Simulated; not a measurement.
The cell below belongs to a search over invented structures; it isn't taken from experiment.

Input and command of a plane-wave DFT calculation:

```yaml
crystal:
  lattice:
    - [4.9148835886, -2.6456030886, 0.0359317506]
    - [4.9148835886, 2.6456030886, 0.0359317506]
    - [-0.1111374374, 0.0, 5.17118089]
  atoms:
    - { symbol: Nb, position: [0.3992261464, 0.9461580101, 0.816760125] }
    - { symbol: Nb, position: [0.9461580101, 0.3992261464, 0.316760125] }
    - { symbol: Si, position: [1.0147212386, 0.6527762396, 0.7696485582] }
    - { symbol: Si, position: [0.6527762396, 1.0147212386, 0.2696485582] }
    - { symbol: "N", position: [0.2623816062, 0.7271489396, 0.7672022122] }
    - { symbol: "N", position: [0.7325638772, 0.8219259598, 0.5475132637] }
    - { symbol: "N", position: [0.1285337848, 0.3145641978, 0.6688758409] }
    - { symbol: "N", position: [0.7271489396, 0.2623816062, 0.2672022122] }
    - { symbol: "N", position: [0.8219259598, 0.7325638772, 0.0475132637] }
    - { symbol: "N", position: [0.3145641978, 0.1285337848, 0.1688758409] }
basis:
  ecutwfc: 420
kpoints:
  mp_grid: { grid: [6, 6, 6] }
hamiltonian:
  xc: pbe
scf:
  occupations: { method: gaussian, width: 0.02 }
output:
  forces: true
  stress: true
  eigenvalues: true
relax:
  adjacent_minimum: "off"
  f_tol: 0.01
  max_steps: 30
  cell: { stress_tol: 0.1, fix: [volume] }
```

```bash
dft run input.yaml --threads 1 --pin off --max-ram 2560MiB --backend cpu --events-out ev --progress --plain --runs-dir out
```

Processor: Intel(R) Xeon(R) Processor @ 2.50GHz (Skylake/Cascade Lake), 1 thread, on a host shared with other jobs.

**Question.** How long does it run, and how much memory does it take?

**Answer.** About 9 min, peak memory 0.59 GiB. It solves 42 bands at 68 k points (after reduction by symmetry) with about 2647 plane waves, in 53 SCF iterations over 8 ionic steps.
